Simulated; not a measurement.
## CmIO (PbFCl-type structure)

Computed with an electronic-structure code (plane waves, PAW, 500 eV cutoff): r²SCAN, scalar-relativistic, collinear spin, 6×6×4 k-mesh, Gaussian smearing of 0.05 eV. The datasets are the program's generated set soft_2.

```xyz
6
Lattice="4.0265 0.0000 0.0000 0.0000 4.0265 0.0000 0.0000 0.0000 9.5770" Properties=species:S:1:pos:R:3 pbc="T T T"
Cm    2.0132    0.0000    1.1668
Cm    0.0000    2.0132    8.4102
O     0.0000    0.0000    0.0000
O     2.0132    2.0132    0.0000
I     2.0132    0.0000    6.5317
I     0.0000    2.0132    3.0454
```

This is a trial structure made by placing the elements on a prototype's sites, so it needn't be the stable form.

Magnetic state: antiferromagnetic, site spin moments Cm 6.37, -6.37 μB.

Which orbitals make up the states within about 0.6 eV of each band edge?

Valence edge: I 5p 55 %, Cm 5f 27 %, O 2p 15 %. Conduction edge: Cm 5f 93 %. Shares are among the projected shells; the gap is 3.43 eV.

Density of states (tetrahedra, averaged over 0.5 eV; states/eV per cell of 6 atoms; energy in eV from the Fermi level):

```tsv
E (eV)	DOS
-5.60	3.3
-5.10	10.0
-4.60	5.6
-4.10	8.2
-3.60	7.1
-3.10	17.6
-2.60	12.2
-2.10	9.0
-1.60	0.4
-1.10	0.0
-0.60	0.0
-0.10	0.0
0.40	0.0
0.90	0.0
1.40	0.0
1.90	13.0
2.40	15.6
2.90	2.4
3.40	2.6
3.90	4.5
4.40	6.8
4.90	6.0
```

Formal charges Cm³⁺, O²⁻, I⁻ leave Cm³⁺ with an open 5f⁷ shell. A part-filled shell gives a gap only if something splits it: here on each such atom exchange fills one spin channel and leaves the other empty, so the half-filled shell acts almost as a closed one, and the gap is 3.43 eV.

Without a U the empty f levels lie too low, so this edge is partly the functional's doing; with a U it could pass to the Cm d band and the gap widen.

Hund's first rule gives Cm³⁺ with 7 f electrons 7 unpaired spins, a spin moment of 7 μB; the run has 6.37 μB on Cm (atomic spheres) and 7.15 f electrons on orthogonalised orbitals. The moment is close to the ion's, so in this run the shell is localised and nearly fully polarised.

Semilocal functionals without a U place occupied f levels too high and empty ones too low, so gaps that touch them come out too small. Scalar-relativistic only: spin–orbit splittings of the heavy atoms' levels are missing. The run wasn't fully tested for a lower electronic state. Site moments are of spin, integrated over atomic spheres. The structure is layered, and this functional has no dispersion term, so the layers' spacing is poorly fixed, often too long, and so is what hangs on it.

Run time: a run of the calculation behind this (6 atoms in its input, 3 SCF iterations) needed 24 s of wall time on 8 threads (processor not recorded). The program was a development build.
